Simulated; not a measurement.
Ag$_{2}$F (anti-CdI2 type, space group No. 164) at seven volumes, plane-wave PAW PBE, shape and atoms relaxed at each. One row is withheld.

```
V (Å³/atom)  P (GPa)
-----------  -------
14.110          9.25
14.576          5.51
15.041             ?
15.506          0.00
15.971         -2.02
16.436         -3.62
16.901         -4.93
```

Question: Fit the shown pressures and predict the withheld one.

Answer: P = (3/2)B₀(x^(7/2) − x^(5/2))[1 + (3/4)(B′ − 4)(x − 1)] with x = (V₀/V)^(2/3). Least squares on the six rows gives V₀ = 15.505 Å³/atom, B₀ = 74.1 GPa, B′ = 5.98. At V = 15.041, x = 1.0205 and P = 2.47 GPa. The run itself gave 2.48 GPa.

Space group P-3m1 (anti-CdI2 type). The workflow started from an entry of the Crystallography Open Database (COD). Its standing as an ambient phase is unchecked. Symmetry was held in the PBE relaxation; its stability against distortions is not shown here. The run is not spin-polarised.

Potentials: the later of the program's two PAW sets.
